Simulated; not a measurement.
A starting guess for FeSi:

```
CELL_PARAMETERS angstrom
      4.55070     0.00000     0.00000
      0.00000     4.55070     0.00000
      0.00000     0.00000     4.55070
ATOMIC_POSITIONS crystal
  Fe 0.13652 0.13652 0.13652
  Fe 0.36348 0.86348 0.63652
  Fe 0.63652 0.36348 0.86348
  Fe 0.86348 0.63652 0.36348
  Si 0.84240 0.84240 0.84240
  Si 0.65760 0.15760 0.34240
  Si 0.34240 0.65760 0.15760
  Si 0.15760 0.34240 0.65760
```

Spin-polarised; directions of the starting spins, atom by atom: ↑ ↑ ↑ ↑ 0 0 0 0.

What pressure and largest force component does the unnamed program at the PBE level (PAW) find here?

-10.1 GPa and 0.07 eV/Å.

Cell and atoms are relaxed under the start's symmetry. What changes?

The volume shrinks by 6.6 % and the energy changes by -39 meV/atom; space group P2_13. Structure at the end of this first relaxation, on a coarse k-mesh:
```
CELL_PARAMETERS angstrom
      4.44795     0.00000     0.00000
      0.00000     4.44795     0.00000
      0.00000     0.00000     4.44795
ATOMIC_POSITIONS crystal
  Fe 0.13599 0.13599 0.13599
  Fe 0.36401 0.86401 0.63599
  Fe 0.63599 0.36401 0.86401
  Fe 0.86401 0.63599 0.36401
  Si 0.84078 0.84078 0.84078
  Si 0.65922 0.15922 0.34078
  Si 0.34078 0.65922 0.15922
  Si 0.15922 0.34078 0.65922
```

Symmetry was held in the PBE relaxation. The workflow began spin-polarised and lost its moments.

Potentials: the later of the program's two PAW sets.
